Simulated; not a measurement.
RbCl:
```xyz
2
Lattice="3.8871 0.0000 0.0000 0.0000 3.8871 0.0000 0.0000 0.0000 3.8871" Properties=species:S:1:pos:R:3 pbc="T T T"
Rb     0.0000     0.0000     0.0000
Cl     1.9435     1.9435     1.9435
```

This is the PBEsol-relaxed structure.

Q: All from DFT-PBEsol with PAW potentials, unless another level is named. Estimate the Hill bulk and shear moduli.

A: 20.1 and 11.5 GPa.

Q: Give the elastic constants (relaxed ions, GPa).

A: C11 = 44.4, C12 = 7.9, C44 = 8.4.

Space group Pm-3m (CsCl type). The workflow started from a Materials Project entry (that database holds measured and hypothetical structures alike); the Crystallography Open Database files this formula in space group No. 221, but the cells were not matched. It is not the phase usual at ambient conditions (space group No. 225). The PBEsol relaxation kept the symmetry of its start; its stability against distortions is not shown here.

Potentials: the later of the program's two PAW sets.
